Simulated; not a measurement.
Data:

FeBiO$_{3}$:
```
CELL_PARAMETERS angstrom
      2.77191     1.60036     4.54887
     -2.77191     1.60036     4.54887
      0.00000    -3.20073     4.54887
ATOMIC_POSITIONS crystal
  Bi 0.99766 0.99766 0.99766
  Bi 0.49766 0.49766 0.49766
  Fe 0.22440 0.22440 0.22440
  Fe 0.72440 0.72440 0.72440
  O  0.39068 0.53522 0.93716
  O  0.93716 0.39068 0.53522
  O  0.53522 0.93716 0.39068
  O  0.43715 0.03522 0.89067
  O  0.03522 0.89067 0.43715
  O  0.89067 0.43715 0.03522
```
The run is spin-polarised; directions of the spins, atom by atom: 0 0 ↓ ↑ 0 0 0 0 0 0.

This is the PBEsol-relaxed structure.

### Question
All from DFT-PBEsol with PAW potentials, unless another level is named. Predict the electron effective mass.

### Answer
3.8 mₑ (nearly isotropic).

### Question
Predict the conduction-band minimum.

### Answer
at T.

### Question
And the valence-band maximum?

### Answer
on the Γ–T line, 79 % of the way from Γ.

Space group R3c. The PBEsol relaxation kept the symmetry of its start, as lowered by the spin order. Magnetic state: antiferromagnetic, chosen from 2 collinear starts compared on coarse meshes (ties went to the first, and starts can fall back to one state), not a proven ground state. Textbook magnetic order: antiferromagnetic. No Hubbard U is applied. Point labels and valley counts follow the cell and symmetry of the run, lower than the named group. Spin–orbit coupling is left out wherever it is not named.

Potentials: the later of the program's two PAW sets.

Edges and masses are those of Kohn–Sham bands, whose gap is no quasiparticle gap.
